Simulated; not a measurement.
Relaxed-ion elastic tensor of TiO₂ in space group P2_1/c (No. 14; Ti on 4e, O on 4e, O on 4e) in GPa (Voigt order), DFT-PBEsol with PAW potentials; density 4.63 g/cm³, 9.54 Å³ per atom.

|  | 1 | 2 | 3 | 4 | 5 | 6 |
|---|---|---|---|---|---|---|
| 1 | 353 | 143 | 84.5 | 0.0 | 56.6 | 0.0 |
| 2 | 143 | 406 | 141 | 0.0 | 3.9 | 0.0 |
| 3 | 84.5 | 141 | 309 | 0.0 | -10.8 | 0.0 |
| 4 | 0.0 | 0.0 | 0.0 | 69.5 | 0.0 | 0.5 |
| 5 | 56.6 | 3.9 | -10.8 | 0.0 | 101 | 0.0 |
| 6 | 0.0 | 0.0 | 0.0 | 0.5 | 0.0 | 132 |

Question: Is the crystal mechanically stable?

Answer: Yes: the smallest eigenvalue of C is 69.5 GPa.

Question: Work out the Voigt, Reuss and Hill averages.

Answer: K_V = 201, K_R = 191, K_H = 196; G_V = 107, G_R = 96.9, G_H = 102 GPa.

Question: Give Young's modulus, Poisson's ratio, Pugh's ratio and the universal anisotropy index.

Answer: E = 9KG/(3K + G) = 261 GPa; ν = 0.28; K/G = 1.92 (ductile by the Pugh limit of 1.75); A_U = 5G_V/G_R + K_V/K_R − 6 = 0.58.

Question: Estimate the sound speeds and the Debye temperature.

Answer: v_l = √((K + 4G/3)/ρ) = 8460 m/s, v_t = √(G/ρ) = 4690 m/s, mean 5230 m/s; Θ = (h/k)(3n/4πV)^(1/3) v_m = 734 K.

Question: How much does each axis shrink under pressure?

Answer: Linear compressibilities β_i = Σ_j S_ij (j = 1 to 3): x 2.1, y 0.98, z 2.2 per TPa.

The first step of the workflow began from a Materials Project structure, measured or hypothetical; the Crystallography Open Database files this formula in space group No. 14, but the cells were not matched. It is not the phase usual at ambient conditions (space group No. 61, 136, 141). Symmetry was held in the PBEsol relaxation; whether a distortion lowers the energy is not shown. No spin polarisation was allowed.

Potentials: the earlier of the program's two PAW sets. The files were generated under PBE; for other functionals the program regenerates the frozen cores, and for LDA and PBEsol the local potential too.
